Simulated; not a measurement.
**Polymorphs of Ge**

29 relaxations of Ge ended in 13 distinct structures. All values below come from r2SCAN (plane waves to 500 eV, PAW, scalar-relativistic).

| # | space group | Pearson | type | E − E(lowest) (eV/atom) | V (Å³/atom) | gap (eV, no SOC) | coordination | runs ending here |
|---|---|---|---|---|---|---|---|---|
| 1 | Fd-3m | cF8 | diamond type | 0.000 | 22.82 | 0.37 | Ge 4 (tetrahedral) | 5 |
| 2 | P6₃/mmc | hP4 | AFLOW prototype A_hP4_194_f (as in C) | 0.017 | 22.80 | 0.10 | – | 2 |
| 3 | Ia-3 | cI16 | AFLOW prototype A_cI16_206_c (as in Si) | 0.17 | 21.11 | 0.00 | – | 2 |
| 4 | Pm-3m | cP1 | AFLOW prototype A_cP1_221_a (A_h) | 0.36 | 19.23 | 0.00 | – | 10 |
| 5 | C2/m | mS8 | – | 0.38 | 19.95 | 0.00 | – | 1 |
| 6 | Cmce | oS8 | – | 0.38 | 20.18 | 0.00 | – | 1 |
| 7 | R-3m | hR2 | – | 0.55 | 19.04 | 0.00 | – | 1 |
| 8 | I4/mmm | tI2 | AFLOW prototype A_tI2_139_a (A6, as in In) | 0.57 | 18.80 | 0.00 | – | 1 |
| 9 | P6₃/mmc | hP2 | hcp (Mg type) | 0.58 | 18.79 | 0.00 | Ge 12 (anticuboctahedral) | 1 |
| 10 | Im-3m | cI2 | bcc (W type) | 0.58 | 18.62 | 0.00 | Ge 8 (cubic) | 2 |
| 11 | P6₃/mmc | hP4 | AFLOW prototype A_hP4_194_ac (A3', as in La) | 0.59 | 18.94 | 0.00 | – | 1 |
| 12 | Pm-3n | cP8 | – | 0.64 | 19.35 | 0.00 | – | 1 |
| 13 | Pm-3m | cP4 | – | 1.22 | 31.43 | 0.00 | – | 1 |

Coordination numbers (neighbours up to the widest gap in distance over summed covalent radii, below 1.35; n+m marks a second, longer set). Fd-3m, cF8, diamond type is the lowest among the structures calculated here.

Ge is modelled in the cubic space group Fd-3m, origin choice 1 (No. 227), the diamond structure, Pearson symbol cF8. Conventional cell: a = b = c = 5.673 Å, α = β = γ = 90.00°. Ge on 8a has 4 Ge at 2.456 Å (tetrahedral). (Neighbours: up to the widest gap in distance over summed covalent radii, below 1.35, at either atom.)
(The calculation used a cell of 2 atoms; values per cell refer to that cell.)

Probably no minimum, since a slightly shaken restart fell lower: P6₃/mmc, hP4, AFLOW prototype A_hP4_194_ac (A3', as in La) (by 0.23 eV/atom, to Pm-3m).  1 generated cell of layers, chains or molecules, poorly bound without dispersion, is left out. Each run could gain symmetry but not lose that of its start, so entries can be saddle points. From databases, or of a type measured for this composition: Fd-3m, cF8, diamond type; the others are generated cells (placed on structure types, drawn at random, substituted or restacked) that were not matched to a known phase here. Static energies at zero pressure. No spin polarisation in the result.
